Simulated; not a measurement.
The relaxed structure here is a generated cell of AlCo: the first start was made by placing the elements on the sites of a structure type, and the end was not matched to a known phase here, so it may be hypothetical. Known forms of AlCo include space group No. 221.

The end point of a relaxation of AlCo. The numbers are results of r2SCAN (plane waves to 500 eV, PAW, scalar-relativistic), not measurements.

```xyz
4
Lattice="3.0271 0.0000 0.0000 0.0000 3.0271 0.0000 0.0000 0.0000 5.4317" Properties=species:S:1:pos:R:3 pbc="T T T"
Al     1.5135     0.0000     3.5397
Al     0.0000     1.5135     1.8921
Co     1.5135     0.0000     0.6881
Co     0.0000     1.5135     4.7437
```

Task: Find the space group and the Wyckoff positions (tolerance 0.01 Å).

Result: Space group P4/nmm, origin choice 1 (No. 129); a = 3.0271 Å, b = 3.0271 Å, c = 5.4317 Å, α = 90.00°, β = 90.00°, γ = 90.00°

```json
[
 {"atom": "Al", "site": "2c", "symmetry": "4mm", "x": "0.0000", "y": "0.5000", "z": "0.3483"},
 {"atom": "Co", "site": "2c", "symmetry": "4mm", "x": "0.5000", "y": "0.0000", "z": "0.1267"}
]
```

This is the AFLOW prototype AB_tP4_129_c_c (B11, as in TiCu).

Task: Give the shortest distances between elements (the closest pairs, up to four, under 3.6 Å).

Result: Al–Co 2.46 Å; Co–Co 2.54 Å; Al–Al 2.70 Å.

```yaml
volume_per_atom: 12.44 Å³
band_gap: zero (metallic)
Density of states at the Fermi level: about 0.41 states/eV/atom (0.05 eV Fermi–Dirac broadening, 15×15×9 k-mesh)
magnetic_moment: net 0.70 μB/atom, ferromagnetic
```

Spin state reached: ferromagnetic (net 0.70 μB/atom), from parallel starting moments; other spin orders were not run from this start. r2SCAN tends to overstate moments in metals.

The run could not lose the symmetry of its start, so the end can be a saddle point.
